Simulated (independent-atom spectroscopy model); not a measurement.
Electron backscattering and penetration of ThBr₄

Material: ThBr₄, density 5.769 g/cm³ (from a cell in the Crystallography Open Database). Simulated by single-scattering Monte Carlo in a thick homogeneous target (6000 tracks per energy, so values carry statistical noise): Dirac partial-wave elastic cross sections of free atoms and continuous slowing down by the Joy-Luo formula, without straggling or secondary electrons. Tracks are followed down to 3 % of the beam energy or 100 eV, whichever is larger.

Beam tilt 0° from the normal.

```
beam (keV)  backscatter coefficient  mean exit energy / beam energy  depth holding 99 % of tracks (nm)  median deposition depth (nm)  radius holding 90 % of exits (nm)
         2                     0.39                            0.72                                 59                            16                                 25
         5                     0.38                            0.73                                200                            60                                 97
         7                     0.40                            0.75                                330                            98                                160
```

Run: 0.53 s of CPU time on 1 thread of Intel(R) Xeon(R) Processor @ 2.60GHz (shared host), peak memory 0.87 GiB.
